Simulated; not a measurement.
# Is this GaOsC4N4 stable against decomposition?

These are results of an electronic-structure code, DFT PBE, scalar-relativistic, plane waves, PAW, not measurements. All cells share a 420 eV cutoff and Γ-centred k meshes spaced at most about 0.3 Å⁻¹ (2π included). Spin is collinear in cells that carry moments; the others ran without spin or lost their moments.

Formation energies are uncorrected and refer to the elements' standard structures at the same level (N₂ as a molecule).

Temperature and zero-point effects are left out. These runs have no spin–orbit coupling, which can matter for Os. The reference form of C is held partly by dispersion forces, which this level lacks. The magnetic state reached may not be the lowest.

The competitors are the elements and 7 reference phases of this chemical system (from databases or known types: C2N3, C3N4, CN, Ga2Os, Ga3Os, GaN, OsN), relaxed at the same level; other known phases may be missing.

The candidate was reached from: two interpenetrating cyanide-bridged diamond nets.

```
Ga Os C N
1.0
     5.79036    0.00000    0.00000
     0.00000    5.79036    0.00000
     0.00000    0.00000    5.79036
Ga Os C N
1 1 4 4
Direct
  0.50000 0.50000 0.50000
  0.00000 0.00000 0.00000
  0.19429 0.19429 0.19429
  0.19429 0.80571 0.80571
  0.80571 0.19429 0.80571
  0.80571 0.80571 0.19429
  0.31255 0.31255 0.31255
  0.31255 0.68745 0.68745
  0.68745 0.31255 0.68745
  0.68745 0.68745 0.31255
```

The lowest competing mixture at this composition:

```json
{"phase": "Os", "space group": "-", "source": "element", "share of atoms": "0.1000", "ΔE_f (eV/atom)": "0.000"}
{"phase": "C", "space group": "-", "source": "element", "share of atoms": "0.4000", "ΔE_f (eV/atom)": "-0.0002"}
{"phase": "N₂ gas", "space group": "-", "source": "element", "share of atoms": "0.3000", "ΔE_f (eV/atom)": "0.000"}
{"phase": "GaN", "space group": "P6_3mc (No. 186)", "source": "Materials Project", "share of atoms": "0.2000", "ΔE_f (eV/atom)": "-0.443"}
```

The lowest database cell of C (-0.0002) lies slightly below the reference, hence the non-zero entry.

Question: What are the hull's energy here, the candidate's formation energy and its margin?

Answer: The hull lies at -0.089 eV/atom, the weighted sum of the last column. The candidate has 0.466 eV/atom, which is 0.56 eV/atom above it. The candidate matches no cell in the subsets of the Crystallography Open Database and the Materials Project at hand. Such a cell could exist only far from equilibrium. It carries parallel moments up to 0.6 μB.
